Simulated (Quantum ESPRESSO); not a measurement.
Field gradients of KRbCl2 from PBE PAW (JTH datasets; density from pw.x of a modified build of Quantum ESPRESSO, gradients reconstructed from it by a script). The input of pw.x:

```
&CONTROL
  calculation = 'scf'
  prefix = 'x'
  pseudo_dir = './pseudo'
  outdir = './out'
  tprnfor = .true.
/
&SYSTEM
  ibrav = 0
  nat = 4
  ntyp = 3
  ecutwfc = 50
  ecutrho = 200
  occupations = 'fixed'
  nbnd = 20
/
&ELECTRONS
  conv_thr = 1e-11
/
ATOMIC_SPECIES
K 39.098 K.GGA_PBE-JTH.UPF
Rb 85.468 Rb.GGA_PBE-JTH.UPF
Cl 35.450 Cl.GGA_PBE-JTH.UPF
CELL_PARAMETERS angstrom
    2.278784913500     1.315657083235     7.466487000000
   -2.278784913500     1.315657083235     7.466487000000
   -0.000000000000    -2.631314166469     7.466487000000
ATOMIC_POSITIONS crystal
K      0.000000000000     0.000000000000     0.000000000000
Rb     0.500000000000     0.500000000000     0.500000000000
Cl     0.745927000000     0.745927000000     0.745927000000
Cl     0.254073000000     0.254073000000     0.254073000000
K_POINTS automatic
6 6 6 0 0 0
```
The cell comes from the Materials Project (a computed structure). It is KRbCl2 in R-3m; whether this form has been observed was not checked. Stability against distortions was not tested.

Vzz is the sum of three terms, each taken along its main axis: the smooth valence density, the ions (nucleus and frozen core) with the augmentation charges of all other spheres, and the all-electron minus smooth density in the atom's own sphere. The split hangs on the datasets.  Cores are frozen. Against all-electron runs on small test molecules, this scheme's |Vzz| missed by +10 % on K. Rb had no test against all-electron runs.

| site | smooth valence density | ions and other spheres | own sphere | Vzz (a.u.) |
|---|---|---|---|---|
| K (atom 1) | 0.005 | -0.002 | (withheld) | (withheld) |
| Rb (atom 2) | -0.005 | 0.001 | (withheld) | (withheld) |

Q: Some entries are withheld; supply them.

A: 
- K (atom 1), own sphere: 0.034
- K (atom 1), Vzz (a.u.): 0.036
- Rb (atom 2), own sphere: -0.098
- Rb (atom 2), Vzz (a.u.): -0.101
